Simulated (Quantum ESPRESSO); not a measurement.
**How field gradients follow strain in SnSe (Cmcm)**

```yaml
crystal:
  lattice:
    - [2.13533, -6.02403, 0.00000]
    - [2.13533, 6.02403, 0.00000]
    - [0.00000, 0.00000, 4.25994]
  atoms:
    - { symbol: Sn, position: [0.12871, 0.87129, 0.25000] }
    - { symbol: Sn, position: [0.87129, 0.12871, 0.75000] }
    - { symbol: Se, position: [0.35327, 0.64673, 0.25000] }
    - { symbol: Se, position: [0.64673, 0.35327, 0.75000] }
```
The cell comes from the Materials Project (a computed structure). It is SnSe in Cmcm; whether this form has been observed was not checked. Stability against distortions was not tested. Forces on the atoms reach 0.19 eV/Å at this level.

Isotropic strain: all lattice vectors are scaled together, so the volume changes by about three times as much; fractional positions kept.

Method: field gradients by the PAW reconstruction of the field gradient on a scalar-relativistic PBE ground state (a modified build of Quantum ESPRESSO, JTH datasets), 20 Ha, k-mesh 6×6×5 through Γ. Values are those of the named site's first atom. Cores are frozen. Sn, Se had no test against all-electron runs. Spin–orbit coupling is left out, a limit on Sn.

```tsv
lattice scale factor	Vzz Sn (a.u.)
0.99	-1.322
1	-1.300
1.01	-1.281
1.02	-1.262
```
